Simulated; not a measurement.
A run. Input:

Input:
```yaml
crystal:
  lattice:
    - [0.0, 2.42296, 2.42296]
    - [2.42296, 0.0, 2.42296]
    - [2.42296, 2.42296, 0.0]
  atoms:
    - { symbol: As, position: [0.75, 0.75, 0.75] }
    - { symbol: B, position: [0.0, 0.0, 0.0] }
kpoints:
  mp_grid: { grid: [9, 9, 9] }
basis: { xc_grid: 2 }
hamiltonian:
  xc: pbe
  pseudopotentials: { kind: paw }
scf:
  occupations: { method: gaussian, width: 0.05 }
relax:
  f_tol: 0.02
  max_steps: 150
  cell: {}
output: { eigenvalues: true }
```

Output (shortened):

```
Pseudopotential: As, paw, valence charge 15
Pseudopotential: B, paw, valence charge 3
Functional definition: PBE
Crystal: 2 atoms, lattice volume = 28.449 Å³
Basis set: ecut = 420 eV, 537 PW (Γ), exchange–correlation on 48×48×48 points (8 copies of the dense FFT grid, shifted against one another)
Bands: 13, of which v1, the nominal top of the filled ones, is band 9 counted from 1 (8 counted from 0)
Symmetry: 24 space group operations
Space group: F-43m (ITA 216), of the structure as read, at distance tolerance 3.1e-5 Å
k-points: 35 of 729 (time reversal used)
SCF iter   1: F=—  HF=-5012.098591 eV  |F-HF|=—  |Δ(HF+E_count)|=         —  Δρ=6.68e-4  dr2=4.32e-5  ethr=1.77e-3  ⟨swp⟩=5.5  Hψ=2618  notcnv=0
preconditioner: auto → none
SCF iter   2: F=—  HF=-5012.098528 eV  |F-HF|=—  |Δ(HF+E_count)|=   6.26e-5  Δρ=4.08e-4  dr2=2.94e-5  ethr=2.40e-7  ⟨swp⟩=2.2  Hψ=1060  notcnv=0
SCF iter   3: F=—  HF=-5012.098543 eV  |F-HF|=—  |Δ(HF+E_count)|=   1.48e-5  Δρ=2.40e-4  dr2=3.67e-6  ethr=1.63e-7  ⟨swp⟩=3.0  Hψ=793  notcnv=0
SCF iter   4: F=—  HF=-5012.098570 eV  |F-HF|=—  |Δ(HF+E_count)|=   2.67e-5  Δρ=7.07e-5  dr2=2.16e-6  ethr=2.04e-8  ⟨swp⟩=2.0  Hψ=770  notcnv=0
SCF iter   5: F=—  HF=-5012.098568 eV  |F-HF|=—  |Δ(HF+E_count)|=   1.08e-6  Δρ=2.88e-5  dr2=3.58e-7  ethr=1.20e-8  ⟨swp⟩=2.9  Hψ=859  notcnv=0
SCF iter   6: F=-5012.098568 eV  HF=-5012.098568 eV  |F-HF|=7.32e-8  |Δ(HF+E_count)|=   1.30e-7  Δρ=1.19e-5  dr2=5.74e-8  ethr=5.56e-10  ⟨swp⟩=2.5  Hψ=1615  notcnv=0
SCF 1 converged in 6 iterations: F = -5012.098568 eV  dr2 = 5.74e-8
relax step   1: F+E_penalty+E_count = -5012.09856825 eV  Δ(F+E_penalty+E_count) = +0.000e0 eV  max|allowed force component| = 2.403e-16 eV/Å  Δτ_max = 0.0000 Å  P = -2.855 GPa  Ω = 28.449 Å³  (6 SCF iters, dr2 threshold 1.00e-7 eV, accepted)
Crystal: 2 atoms, lattice volume = 27.967 Å³
iter 1 solved again at ethr=1.39e-5 eV; its pass at ethr=3.10e-3 eV (dr2=2.50e-3 eV) is discarded
SCF iter   1: F=—  HF=-5012.105030 eV  |F-HF|=—  |Δ(HF+E_count)|=         —  Δρ=2.45e-3  dr2=2.48e-3  ethr=1.39e-5  ⟨swp⟩=1.0  Hψ=2728  notcnv=0
preconditioner: auto → none
SCF iter   2: F=—  HF=-5012.104308 eV  |F-HF|=—  |Δ(HF+E_count)|=   7.22e-4  Δρ=5.91e-4  dr2=1.24e-4  ethr=1.38e-5  ⟨swp⟩=2.0  Hψ=662  notcnv=0
SCF iter   3: F=—  HF=-5012.104286 eV  |F-HF|=—  |Δ(HF+E_count)|=   2.18e-5  Δρ=2.24e-4  dr2=1.61e-5  ethr=6.90e-7  ⟨swp⟩=2.3  Hψ=668  notcnv=0
SCF iter   4: F=—  HF=-5012.104288 eV  |F-HF|=—  |Δ(HF+E_count)|=   2.32e-6  Δρ=8.06e-5  dr2=2.27e-6  ethr=8.96e-8  ⟨swp⟩=2.0  Hψ=765  notcnv=0
SCF iter   5: F=-5012.104288 eV  HF=-5012.104288 eV  |F-HF|=7.27e-8  |Δ(HF+E_count)|=   3.12e-7  Δρ=1.86e-5  dr2=9.03e-8  ethr=1.11e-9  ⟨swp⟩=2.3  Hψ=1735  notcnv=0
SCF 2 converged in 5 iterations: F = -5012.104288 eV  dr2 = 9.03e-8
relax step   2: F+E_penalty+E_count = -5012.10428843 eV  Δ(F+E_penalty+E_count) = -5.720e-3 eV  max|allowed force component| = 8.757e-17 eV/Å  Δτ_max = 0.0000 Å  P = -0.729 GPa  Ω = 27.967 Å³  energy of the carried Pulay correction = +2.828e-4 eV  (5 SCF …
Crystal: 2 atoms, lattice volume = 27.806 Å³
iter 1 solved again at ethr=1.67e-6 eV; its pass at ethr=3.10e-3 eV (dr2=3.01e-4 eV) is discarded
SCF iter   1: F=—  HF=-5012.104825 eV  |F-HF|=—  |Δ(HF+E_count)|=         —  Δρ=8.52e-4  dr2=2.98e-4  ethr=1.67e-6  ⟨swp⟩=1.0  Hψ=2586  notcnv=0
preconditioner: auto → none
SCF iter   2: F=—  HF=-5012.104739 eV  |F-HF|=—  |Δ(HF+E_count)|=   8.56e-5  Δρ=2.08e-4  dr2=1.51e-5  ethr=1.66e-6  ⟨swp⟩=2.0  Hψ=561  notcnv=0
SCF iter   3: F=—  HF=-5012.104740 eV  |F-HF|=—  |Δ(HF+E_count)|=   2.23e-7  Δρ=8.09e-5  dr2=2.05e-6  ethr=8.38e-8  ⟨swp⟩=2.2  Hψ=643  notcnv=0
SCF iter   4: F=—  HF=-5012.104740 eV  |F-HF|=—  |Δ(HF+E_count)|=   4.33e-7  Δρ=3.13e-5  dr2=3.46e-7  ethr=1.14e-8  ⟨swp⟩=2.0  Hψ=768  notcnv=0
SCF iter   5: F=-5012.104740 eV  HF=-5012.104740 eV  |F-HF|=1.07e-8  |Δ(HF+E_count)|=   5.11e-8  Δρ=7.50e-6  dr2=1.59e-8  ethr=1.11e-9  ⟨swp⟩=4.6  Hψ=1749  notcnv=0
SCF 3 converged in 5 iterations: F = -5012.104740 eV  dr2 = 1.59e-8
relax step   3: F+E_penalty+E_count = -5012.10474019 eV  Δ(F+E_penalty+E_count) = -4.518e-4 eV  max|allowed force component| = 6.679e-17 eV/Å  Δτ_max = 0.0000 Å  P = +0.026 GPa  Ω = 27.806 Å³  energy of the carried Pulay correction = +3.786e-4 eV  (5 SCF …
Crystal: 2 atoms, lattice volume = 27.806 Å³
iter 1 solved again at ethr=5.68e-8 eV; its pass at ethr=3.10e-3 eV (dr2=1.02e-5 eV) is discarded
SCF iter   1: F=—  HF=-5012.104390 eV  |F-HF|=—  |Δ(HF+E_count)|=         —  Δρ=3.67e-5  dr2=5.82e-8  ethr=5.68e-8  ⟨swp⟩=2.9  Hψ=3657  notcnv=0
preconditioner: auto → none
SCF iter   2: F=—  HF=-5012.104393 eV  |F-HF|=—  |Δ(HF+E_count)|=   2.70e-6  Δρ=1.97e-5  dr2=2.25e-8  ethr=3.23e-10  ⟨swp⟩=2.0  Hψ=770  notcnv=0
SCF iter   3: F=—  HF=-5012.104393 eV  |F-HF|=—  |Δ(HF+E_count)|=   7.74e-8  Δρ=6.60e-6  dr2=3.18e-9  ethr=1.25e-10  ⟨swp⟩=2.0  Hψ=593  notcnv=0
SCF iter   4: F=—  HF=-5012.104393 eV  |F-HF|=—  |Δ(HF+E_count)|=   8.96e-9  Δρ=1.23e-6  dr2=1.56e-10  ethr=1.77e-11  ⟨swp⟩=3.0  Hψ=770  notcnv=0
SCF iter   5: F=-5012.104393 eV  HF=-5012.104393 eV  |F-HF|=5.46e-12  |Δ(HF+E_count)|=  3.37e-10  Δρ=1.54e-7  dr2=4.00e-12  ethr=1.00e-12  ⟨swp⟩=3.7  Hψ=1852  notcnv=0
SCF 4 converged in 5 iterations: F = -5012.104393 eV  dr2 = 4.00e-12
relax step   4: F+E_penalty+E_count = -5012.10439313 eV  Δ(F+E_penalty+E_count) = +3.471e-4 eV  max|allowed force component| = 6.952e-17 eV/Å  Δτ_max = 0.0000 Å  P = +0.012 GPa  Ω = 27.806 Å³  stress off target by 1.24e-2 GPa  SCF on the basis re-selected at …
basis re-selected at this cell: Δ(F+E_penalty+E_count) = +3.471e-4 eV, ΔP = -0.014 GPa vs the last step
the relaxation is at rest under the 24 symmetry operations that the run kept from its start: a minimum is not shown …
SCF converged after 5 iterations
Stability not checked: this state was not tested for a lower state beside it, because too few of the mixer's solves of this state at the end of the SCF gave a …
Free energy (F): -5012.104393 eV
Harris-Foulkes:  -5012.104393 eV  (|F-HF|=5.46e-12)
Internal energy: -5012.104393 eV  (E = F + TS)
E sigma→0 (E₀):  -5012.104393 eV
Fermi energy:    11.435424 eV
--- Per-component energies (eV) ---
  E_band       = -215.085541
  E_kinetic    = 151.206984
  E_local      = -1711.530709  (includes V_loc(G=0)·N_el)
  E_nonlocal   = -657.828775
  E_hartree    = 946.686304
  E_xc         = -111.109747
  E_vxc        = -117.238415  (∫ρ·V_xc dr)
  E_paw        = -1915.280837  (= ΣΔE_a)
  E_vpaw       = 226.932829  (= ΣTr[D̂ρ^β])
  E_aug_tail   = 0.000006  (compensation charges beyond the density's cutoff)
  E_ewald      = -1714.247618
  E_smearing   =  0.000000  (= −TS)
  E_closure    = 0.000000  (closes the sum)
  Σ components = -5012.104393   (vs F -5012.104393, Δ=0.00e0)
  [band-id]    e_kinetic+e_local+e_nonlocal+2·e_hartree+e_vxc+e_vpaw+e_augmentation_tail = -215.085473   (vs E_band -215.085541, Δ=6.75e-5)
--- Forces (eV/Å), atoms counted from 1 ---
  atom   1  As     0.00000000     0.00000000     0.00000000
  atom   2  B      0.00000000     0.00000000     0.00000000
  max |Σ_I F_I| component: 1.65e-16 eV/Å
--- Stress (GPa, compression-positive) ---
        0.012428       0.000000       0.000000
        0.000000       0.012428       0.000000
        0.000000       0.000000       0.012428
  P = ⅓ Tr σ = 0.0124 GPa (0.124 kbar)
--- Band table (eV; the first three rows and the last of 35) ---
  k-point 0: bands = ["-24.9768", "-24.9768", "-24.9768", "-24.9562", "-24.9562", "-4.4139", "10.8078", "10.8078", "10.8078", "14.0637", "14.0637", "14.0637", "15.2275"]
  k-point 1: bands = ["-24.9765", "-24.9760", "-24.9760", "-24.9562", "-24.9562", "-4.2150", "9.1784", "10.4557", "10.4557", "14.1480", "14.5292", "14.5292", "16.3349"]
  k-point 2: bands = ["-24.9756", "-24.9741", "-24.9741", "-24.9558", "-24.9558", "-3.6321", "6.5734", "9.8285", "9.8285", "13.8487", "15.2904", "15.2904", "18.1704"]
  k-point 34: bands = ["-24.9743", "-24.9698", "-24.9629", "-24.9585", "-24.9533", "-0.3711", "2.9527", "5.3227", "6.1982", "15.6624", "16.3423", "17.1109", "19.1278"]
--- Relaxed structure (3 steps of the walk, 3 accepted, 1 SCFs on fresh bases) ---
  F+E_penalty+E_count = -5012.10439313 eV   max|allowed force component| = 6.952e-17 eV/Å   (the final SCF, on the basis selected at the relaxed cell)
  cell:  # Å, volume = 27.8059 Å³
    - [0.0, 2.404561358697253, 2.404561358697253]
    - [2.404561358697253, 0.0, 2.404561358697253]
    - [2.404561358697253, 2.404561358697253, 0.0]
  atoms:
    - { symbol: As, position: [0.75, 0.75, 0.75] }
    - { symbol: B, position: [0.0, 0.0, 0.0] }
```

Cost: about 6 core-seconds (a rough figure) on shared cores.

Symmetry was held in the PBE relaxation. Scalar-relativistic: spin–orbit coupling is off unless named, which matters more the heavier the elements.

Potentials: the later of the program's two PAW sets.

The program is a plane-wave DFT code.
